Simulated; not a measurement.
The cell whose phonons are given is a generated cell of Li: the first start was made by placing the elements on the sites of a structure type, and the end was not matched to a known phase here, so it may be hypothetical. Known forms of Li include space group No. 229.

Phonons of a relaxed structure of Li by density-functional perturbation theory (low response-accuracy setting, no LO–TO term) at Γ and zone-boundary points with q components 0 or ½ of the primitive reciprocal vectors. Method: r2SCAN (plane waves to 500 eV, PAW, scalar-relativistic). Γ-centred k-mesh 14×14×14, Fermi–Dirac smearing 0.05 eV. The values are rounded to 5 cm⁻¹; in metals and narrow-gap cells they move by 10 % and more with mesh and smearing.

```xyz
1
Lattice="2.9742 0.0000 0.0000 -1.4871 2.5757 0.0000 0.0000 0.0000 2.7443" Properties=species:S:1:pos:R:3 pbc="T T T"
Li     0.0000     0.0000     0.0000
```

Space group P6/mmm (No. 191), AFLOW prototype A_hP1_191_a (A_f, as in Sn).

Question: Is this structure dynamically stable at those wavevectors?

Answer: It is dynamically unstable: imaginary modes at M (½, 0, 0) (130i cm⁻¹), A (0, 0, ½) (125i cm⁻¹).

Question: Give the phonon wavenumbers.

Answer: 
```json
[
 {"q": "Γ", "wavenumbers (cm⁻¹; i marks imaginary)": "0 (×3)"},
 {"q": "M (½, 0, 0)", "wavenumbers (cm⁻¹; i marks imaginary)": "130i, 190, 330"},
 {"q": "A (0, 0, ½)", "wavenumbers (cm⁻¹; i marks imaginary)": "125i (×2), 335"},
 {"q": "L (½, 0, ½)", "wavenumbers (cm⁻¹; i marks imaginary)": "110, 365, 380"}
]
```

Question: The atoms are displaced along the most unstable mode at M (½, 0, 0) (largest move 0.15 Å) and cell and atoms are relaxed. What results?

Answer: The pattern moves Li by 1.00 (largest amplitude of each element, relative to the largest of all) and lowers the symmetry to Pmmn (No. 59) in a cell of 2 atoms. On relaxation it does not go back: it reaches I4/mmm (No. 139), 0.07 eV/atom below the parent; volume -0.1 %.

The relaxed cell is close to fcc Li, slightly flattened along c (exact fcc has c/a = √2 in this setting); the small distortion may be left over from the relaxation and is no sign of a separate tetragonal phase. As relaxed it has the space group I4/mmm (No. 139), Pearson symbol tI2. Lattice parameters: a = b = 3.121 Å, c = 4.311 Å, α = β = γ = 90.00°. Li on 2a is surrounded by 12 Li at 3.085–3.121 Å (cuboctahedral). (Neighbours: up to the widest gap in distance over summed covalent radii, below 1.35, at either atom.)
(The calculation used a cell of 1 atom; values per cell refer to that cell.)

Question: The atoms are displaced along the most unstable mode at A (0, 0, ½) (one member of a degenerate set) (largest move 0.15 Å) and cell and atoms are relaxed. What results?

Answer: The pattern moves Li by 1.00 (largest amplitude of each element, relative to the largest of all) and lowers the symmetry to Cmcm (No. 63) in a cell of 2 atoms. On relaxation it does not go back: it reaches Cmcm (No. 63) at a tolerance of 0.01 Å, P6₃/mmc (No. 194) at 0.1 Å, 0.07 eV/atom below the parent; volume -0.2 %.

Space group Cmcm (No. 63); a = 3.0846 Å, b = 5.3868 Å, c = 5.0517 Å, α = β = γ = 90.00°

```csv
atom,site,symmetry,x,y,z
Li,4c,m2m,0.0000,0.1655,0.2500
```
(The calculation used a cell of 2 atoms; values per cell refer to that cell.)

No spin polarisation in the result.
